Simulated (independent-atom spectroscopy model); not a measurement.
# Electron backscattering and penetration of Ba₃ThSe₇

Material: Ba₃ThSe₇, density 5.814 g/cm³ (from a cell in the Crystallography Open Database). Monte Carlo simulation with 6000 electron tracks, free-atom Dirac elastic cross sections and the Joy-Luo stopping power; no straggling, secondaries or channelling.

Beam tilt 30° from the normal.

| beam (keV) | backscatter coefficient | mean exit energy / beam energy | depth holding 99 % of tracks (nm) | median deposition depth (nm) | radius holding 90 % of exits (nm) |
| --- | --- | --- | --- | --- | --- |
| 2 | 0.41 | 0.71 | 54 | 15 | 26 |
| 3 | 0.41 | 0.73 | 93 | 25 | 47 |
| 15 | 0.44 | 0.75 | 1000 | 290 | 580 |

Run: 0.75 s of CPU time on 1 thread of Intel(R) Xeon(R) Processor @ 2.60GHz (shared host), peak memory 0.87 GiB.
